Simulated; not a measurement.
MoP$_{4}$Si$_{2}$:
```
CELL_PARAMETERS angstrom
      3.47124     0.00000     0.00000
     -1.73562     3.00618     0.00000
      0.00000     0.00000    45.00000
ATOMIC_POSITIONS crystal
  P  0.33333 0.66667 0.39583
  Si 0.66667 0.33333 0.41858
  P  0.66667 0.33333 0.46838
  Mo 0.00000 0.00000 0.50000
  P  0.66667 0.33333 0.53162
  Si 0.66667 0.33333 0.58142
  P  0.33333 0.66667 0.60417
```
Free-standing layer in the xy plane with vacuum along z and no interaction between images.

Relaxed with PBE.

**Question.** All from DFT-PBE with PAW potentials, unless another level is named. Give the electron effective mass with spin–orbit coupling, in the valley at K.

**Answer.** band 1: 0.28 mₑ; band 2: 0.36 mₑ.

**Question.** And the electron effective mass, in the valley at K?

**Answer.** 0.32 mₑ.

**Question.** What about the band gap?

**Answer.** 0.68 eV (direct).

**Question.** Next, the hole effective mass with spin–orbit coupling, in the valley at K?

**Answer.** 0.30 mₑ.

Space group P-6m2 (MA2Z4 (prismatic core, outer Z over the empty site)-type). The layer was typed in or built on a layer type; whether it exists free-standing was not checked. The cell was relaxed with PBE under the symmetry of its start; its stability against distortions is not shown here. The run is not spin-polarised. Scalar-relativistic: spin–orbit coupling is off unless named, which matters more the heavier the elements.

Potentials: the later of the program's two PAW sets.
